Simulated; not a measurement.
**AgO single point**

Input file of the program:

```yaml
crystal:
  lattice:
    - [1.722262, 2.983044, 0.0]
    - [-1.722262, 2.983044, 0.0]
    - [0.0, 0.0, 5.562586]
  atoms:
    - { symbol: Ag, position: [0.3333, 0.3334, 0.0] }
    - { symbol: Ag, position: [0.6666, 0.6667, 0.5] }
    - { symbol: O, position: [0.3333, 0.3334, 0.375] }
    - { symbol: O, position: [0.6666, 0.6667, 0.875] }
  symmetry: { tolerance: 0.0003 }
kpoints:
  mp_grid: { grid: [11, 11, 6], shift: [0, 0, 0] }
  band_path:
    path:
      - [0.0, 0.0, 0.0]
      - [0.49999997, -1.1e-07, 0.0]
      - [0.66666656, 0.33333317, 0.0]
      - [0.0, 0.0, 0.0]
      - [0.0, 0.0, 0.5]
      - [0.49999997, -1.1e-07, 0.5]
      - [0.66666656, 0.33333317, 0.5]
      - [0.0, 0.0, 0.5]
      - [0.49999997, -1.1e-07, 0.5]
      - [0.49999997, -1.1e-07, 0.0]
      - [0.66666656, 0.33333317, 0.5]
    npoints: 6
magnetization:
  spin_polarized: false
scf:
  occupations: { method: gaussian, width: 0.0288 }
  lower_state_search: "off"
  max_iter: 200
hamiltonian:
  pseudopotentials: { kind: paw }
  xc: r2scan
basis:
  ecutwfc: 500
  fft_grid_basis: typed
output:
  forces: true
  stress: true
  eigenvalues: true
  bader: true
  populations: true
  elf: true
  write_potential: true
  volumetric_format: npy
  dos:
    e_range: [-12, 8]
    de: 0.05
    projected: { site_lists: { Ag: [Ag], O: [O] } }
checkpoint:
  read: saved_state
```

The saved state is an earlier solution for the same cell, perhaps on another mesh. 

Excerpt of what it printed:

```
Warning: the atoms were moved onto the symmetric positions of the space group found under crystal.symmetry.tolerance 3.0e-4 (fractional; no operation is sought that the atoms, as they stand in a round, miss by more than twice it, and no atom is moved by as much as it), and the run uses the moved positions.
Pseudopotentials: kind: paw
Pseudopotential: Ag, paw, valence charge 19, recommended cutoff 500 eV (meta_gga), Ag.paw
Pseudopotential: O, paw, valence charge 6, recommended cutoff 500 eV (meta_gga), O.paw
Functional definition: r2SCAN
  exchange = r2scan_x(k0 = k0, k1 = k1, a1 = a1)
  correlation = r2scan_c
Crystal: 4 atoms, lattice volume = 57.156 Å³
Basis set: ecut = 500 eV, 1437 PW (Γ), exchange–correlation on 108×108×180 points (64 copies of the dense FFT grid, shifted against one another)
Bands: 30, of which v1, the nominal top of the filled ones, is band 25 counted from 1 (24 counted from 0)
Symmetry: 12 space group operations
Space group: P63mc (ITA 186), of the structure as read, at distance tolerance 1.2e-3 Å
k-points: 64 of 726 (time reversal used)
Initial density: read from a saved state, or passed on in memory by an earlier SCF of this step, an earlier step, the calling program or the single point that the run made first
Functional: x = r2scan, c = r2scan; τ floored in thin density (d = 2e-4 eV/Å³)
Free energy (F): -16338.8450 eV
Harris-Foulkes:  -16338.8450 eV  (|F-HF|=1.67e-9)
Internal energy: -16338.8421 eV  (E = F + TS)
E sigma→0 (E₀):  -16338.8436 eV
Entropy (-TS):   -0.0029 eV (-0.729 meV/atom)
Fermi energy:    10.5389 eV
--- Per-component energies (eV) ---
  E_band       = -700.6519
  E_kinetic    = 1401.4805
  E_local      = -6044.2437  (includes V_loc(G=0)·N_el)
  E_nonlocal   = 262.0785
  E_hartree    = 2642.3950
  E_xc         = -499.7728
  E_vxc        = -731.3535  (∫ρ·V_xc dr)
  E_paw        = -8162.7171  (= ΣΔE_a)
  E_vpaw       = -924.2389  (= ΣTr[D̂ρ^β])
  E_aug_tail   = 0.0019  (compensation charges beyond the density's cutoff)
  E_vtau       = 50.8388  (kinetic-family band-sum trace: ∫τ·v_τ [+ j·A + Jᵃ·Aᵃ] dr)
  E_ewald      = -5936.9819
  E_core_change = -1.0825  (= ΣΔE_core)
  E_smearing   = -0.0029  (= −TS)
--- Forces (eV/Å), atoms counted from 1 ---
  atom   1  Ag     0.0000     0.0000     0.0587
  atom   2  Ag     0.0000     0.0000     0.0587
  atom   3  O      0.0000     0.0000    -0.0587
  atom   4  O      0.0000     0.0000    -0.0587
--- Stress (GPa, compression-positive) ---
        9.5603       0.0000       0.0000
        0.0000       9.5603       0.0000
        0.0000       0.0000      12.6748
  P = ⅓ Tr σ = 10.5985 GPa (105.985 kbar)
--- Bader charges: 4 sites ---
  site symbol  charge [e]  shift [e]
     0     Ag      0.9211     0.0006
     1     Ag      0.9211     0.0006
     2      O     -0.9211     0.0006
     3      O     -0.9211     0.0006
```

Origin: a known structure type with other elements, at an estimated volume, so it need not be a known compound. Caveats: many states at the Fermi level without spin polarisation, so a magnetic state may lie lower.

Time and hardware: the run behind this (4 atoms in its input) took 90 s of wall time on one thread (processor not recorded). The program was a development build.
